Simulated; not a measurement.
ReO3:
```xyz
4
Lattice="3.7229 0.0000 0.0000 0.0000 3.7229 0.0000 0.0000 0.0000 3.7229" Properties=species:S:1:pos:R:3 pbc="T T T"
Re     0.0000     0.0000     0.0000
O      1.8615     0.0000     0.0000
O      0.0000     1.8615     0.0000
O      0.0000     0.0000     1.8615
```

Relaxed with LDA. Special points in fractions of this cell's reciprocal vectors: Γ (0.000, 0.000, 0.000); X (0.000, 0.500, 0.000); M (0.500, 0.500, 0.000); R (0.500, 0.500, 0.500).

Question: List the band energies nearest the Fermi level at these points for LDA (plane waves, PAW).

Answer: In eV from the Fermi level; about four levels below and three above (degenerate sets whole), none deeper than 8.9 eV; … stands for higher levels left out; points with the same levels are listed once.

```csv
k,below,above
Γ,-2.65 -2.65 -2.65 -1.89 -1.89 -1.89,…
X,-3.11 -2.67 -2.67 -1.84,2.08 2.08 3.37
M,-4.01 -3.59 -3.59 -1.49,2.09 2.09 3.31
R,-7.53 -7.53 -7.53 -1.48 -1.48 -1.48,3.35 3.35 3.35
```

Space group Pm-3m (ReO3 type). The cell was relaxed with LDA under the symmetry of its start; of distortions, only those at the zone centre were tested. The run is not spin-polarised. With an odd number of electrons in the cell and no spin polarisation, the count alone makes it a metal. Spin–orbit coupling is left out wherever it is not named.

Potentials: the later of the program's two PAW sets.
